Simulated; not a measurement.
Crystals of one space group, with the same sites and like axis ratios (P3m1), relaxed and computed with plane-wave PAW LDA.

| crystal | a (Å) | V (Å³/atom) | ΔH_f (eV/atom) | gap (eV) | B₀ by P(V) fit (GPa) | highest Γ mode, no LO–TO term (cm⁻¹) |
|---|---|---|---|---|---|---|
| TiSeS | 3.373 | 18.63 | -1.28 | none | 38.8 | 362 |
| ZrSeS | 3.647 | 22.33 | -1.48 | 0.25 | 32.1 | 311 |
| SnSeS | ___ | ___ | ___ | ___ | ___ | ___ |
| HfSeS | 3.612 | 22.02 | -1.47 | 0.30 | 31.2 | 304 |

Problem. Complete the blanks.

Solution. 
- SnSeS, a (Å): 3.716
- SnSeS, V (Å³/atom): 23.11
- SnSeS, ΔH_f (eV/atom): -0.36
- SnSeS, gap (eV): 0.56
- SnSeS, B₀ by P(V) fit (GPa): 28.9
- SnSeS, highest Γ mode, no LO–TO term (cm⁻¹): 308

Standing as an ambient phase not checked: TiSeS, P3m1 (Ti on 1b, Se on 1c, S on 1a); ZrSeS, P3m1 (Zr on 1a, Se on 1c, S on 1b); SnSeS, P3m1 (Sn on 1b, Se on 1a, S on 1c); HfSeS, P3m1 (Hf on 1a, Se on 1b, S on 1c). Weakly bound layers, chains or molecules computed without a dispersion correction, so cells and soft constants are ill determined: TiSeS, P3m1 (Ti on 1b, Se on 1c, S on 1a); ZrSeS, P3m1 (Zr on 1a, Se on 1c, S on 1b); SnSeS, P3m1 (Sn on 1b, Se on 1a, S on 1c); HfSeS, P3m1 (Hf on 1a, Se on 1b, S on 1c). Perhaps ordered models of mixed-site phases: ZrSeS, P3m1 (Zr on 1a, Se on 1c, S on 1b); SnSeS, P3m1 (Sn on 1b, Se on 1a, S on 1c); HfSeS, P3m1 (Hf on 1a, Se on 1b, S on 1c). All cells were relaxed under the symmetry of their starts (and spin orders); stability against distortions was not tested throughout. Rows with no word on spin ran without spin polarisation. Scalar-relativistic: spin–orbit coupling is off unless named, which matters more the heavier the elements.

Potentials: the later of the program's two PAW sets.

Formation energies count from the lowest solids of the elements computed at the same level, not from gases.
